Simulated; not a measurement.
**fluorite-structured RaI2**

The computed numbers are results of PBEsol, scalar-relativistic (no spin polarisation) in a plane-wave PAW code at 600 eV, 6×6×6 k-mesh, Gaussian smearing of 0.05 eV; PAW files: the program's generated set soft_2.

```yaml
crystal:
  lattice:
    - [0.00000, 4.27314, 4.27314]
    - [4.27314, 0.00000, 4.27314]
    - [4.27314, 4.27314, 0.00000]
  atoms:
    - { symbol: Ra, position: [0.00000, 0.00000, 0.00000] }
    - { symbol: I, position: [0.25000, 0.25000, 0.25000] }
    - { symbol: I, position: [0.75000, 0.75000, 0.75000] }
```

The start was a prototype's sites filled with these elements, not a measured cell.

At this volume the pressure is -1.4 GPa; it isn't quite the equilibrium of this level of theory.

The cell has space group Fm-3m (read at 0.01 Å). In it the stress is -1.37, -1.37, -1.37, 0.00, 0.00, 0.00 GPa and the largest force component 0.000 eV/Å. Each change below starts from this cell, without further relaxation. Stress is in GPa, positive in compression, in the order xx, yy, zz, yz, xz, xy; energies are counted from the cell above.

Problem. What happens when atom 2 (I) is moved by 0.05 Å along x?

Solution. The energy changes by 1.7 meV per cell, and the force on it along the shift is -0.067 eV/Å (−F/u = 1.34 eV/Å²). Stress: -1.36, -1.36, -1.36, -0.08, 0.00, 0.00.
| atom | Fx (eV/Å) | Fy | Fz |
| --- | --- | --- | --- |
| Ra1 | 0.035 | 0.000 | 0.000 |
| I2 | -0.067 | 0.000 | 0.000 |
| I3 | 0.031 | 0.000 | 0.000 |
In a harmonic crystal the energy would rise by −½F·u = ½ × 1.34 × 0.05² eV = 1.7 meV, which matches.

Problem. What stress follows from an engineering strain of -1 % in yz, atoms carried along?

Solution. -1.37, -1.37, -1.37, 0.07, 0.00, 0.00 GPa; the energy changes by 0.3 meV per cell.
```
atom  Fx (eV/Å)     Fy     Fz
 Ra1      0.000  0.000  0.000
  I2      0.015  0.000  0.000
  I3     -0.015  0.000  0.000
```
The change of the stress over the strain gives a clamped-atom stiffness of about 7.0 GPa for this component.

 Spin–orbit coupling, which matters for such heavy elements, is left out.

Run times: 3 timed runs behind this (PBEsol single point; inputs of 3 atoms) needed 8.7 to 13 s of wall time each, on 4 threads (processor not recorded). The program was a development build.
